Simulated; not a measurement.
# LiTl6C2O6F2: field gradients at two levels of theory

Cell: a Materials Project structure (computed, not necessarily an observed phase).

```yaml
crystal:
  lattice:
    - [6.69316, 0.00000, 0.00000]
    - [-0.30085, 7.44124, 0.00000]
    - [-1.23896, -3.65544, 7.16158]
  atoms:
    - { symbol: Li, position: [0.98462, 0.05880, 0.01549] }
    - { symbol: Tl, position: [0.73050, 0.80507, 0.40076] }
    - { symbol: Tl, position: [0.25984, 0.77297, 0.68757] }
    - { symbol: Tl, position: [0.20750, 0.19168, 0.55976] }
    - { symbol: Tl, position: [0.68215, 0.27286, 0.33292] }
    - { symbol: Tl, position: [0.76005, 0.58508, 0.85641] }
    - { symbol: Tl, position: [0.32532, 0.43154, 0.08323] }
    - { symbol: C, position: [0.77533, 0.14782, 0.82041] }
    - { symbol: C, position: [0.26282, 0.85805, 0.15488] }
    - { symbol: O, position: [0.85650, 0.27960, 0.99167] }
    - { symbol: O, position: [0.81309, 0.95978, 0.76575] }
    - { symbol: O, position: [0.66518, 0.19864, 0.70681] }
    - { symbol: O, position: [0.28429, 0.72294, 0.99060] }
    - { symbol: O, position: [0.19296, 0.02632, 0.17695] }
    - { symbol: O, position: [0.30938, 0.82182, 0.29817] }
    - { symbol: F, position: [0.96687, 0.50126, 0.58715] }
    - { symbol: F, position: [0.45484, 0.47411, 0.57147] }
```

Atom numbers follow the list; atoms alike are taken as one site, whose name carries the number of the first.

First run. The numbers come from a DFT calculation (PBE, plane waves and PAW, scalar-relativistic, 420 eV cutoff, Γ-centred 5×5×4 k-points, Fermi–Dirac smearing 0.05 eV).

```tsv
site	atom	V_zz (10²¹ V/m²)	η
Tl2	2	-28.6	0.68
Tl4	4	7.31	0.59
Tl5	5	-28.3	0.49
Tl7	7	26.4	0.29
C8	8	2.36	0.12
C9	9	2.40	0.05
O10	10	11.39	0.89
O11	11	11.02	0.66
O12	12	10.49	0.89
O13	13	10.88	0.71
O14	14	11.64	0.77
O15	15	10.80	0.82
F16	16	3.27	0.80
F17	17	-2.40	0.92
```

Second run. The same atoms and settings, except that the functional is PBEsol and the mesh is 5×5×5.

**Question.** Given the first result, estimate the second.

**Answer.** 

```tsv
site	atom	V_zz	η	change of V_zz
Tl2	2	-27.6	0.71	+1.05
Tl4	4	7.41	0.60	+0.10
Tl5	5	-27.4	0.51	+0.85
Tl7	7	26.3	0.26	-0.10
C8	8	2.35	0.12	-0.01
C9	9	2.40	0.05	0.00
O10	10	11.04	0.91	-0.35
O11	11	10.69	0.67	-0.33
O12	12	10.13	0.90	-0.36
O13	13	10.53	0.70	-0.35
O14	14	11.30	0.78	-0.34
O15	15	10.43	0.82	-0.37
F16	16	3.38	0.76	+0.11
F17	17	-2.47	0.93	-0.07
```

The largest change of V_zz is on Tl2, from -28.6 to -27.6. In per cent, |V_zz| changes by -4 to +1 on Tl, 0 on C, -3 on O, +3 on F (all sites that start above 2). The table leaves out 3 of the 17 sites, with |V_zz| up to 15.28; their tensors move by 0.17 at most along any direction. The statements above cover all sites.

Spin–orbit coupling is left out, which by the program's warning shifts gradients at and beside heavy atoms such as Tl by some per cent, and by up to a factor of two.
For the first run: The largest force is 0.3 eV/Å, so the atoms aren't at the calculated equilibrium and relaxing them would move these values. With these PAW files V_zz is typically within 2 to 3 % of all-electron values, but misses above 10 % occur on Li.
For the second run: The largest force is 0.5 eV/Å, so the atoms aren't at the calculated equilibrium and relaxing them would move these values.

Timing: of two timed runs behind this (inputs of 17 atoms), the shorter took 2.9 min of wall time and the longer 3.7 min, on 2 threads of Arm Neoverse V1. Launch command: `dft run input.yaml --threads 2 --pin off --max-ram 5120MiB --backend cpu --events-out ev --progress --plain --runs-dir out`. The hosts were shared with other jobs. The program was a development build.
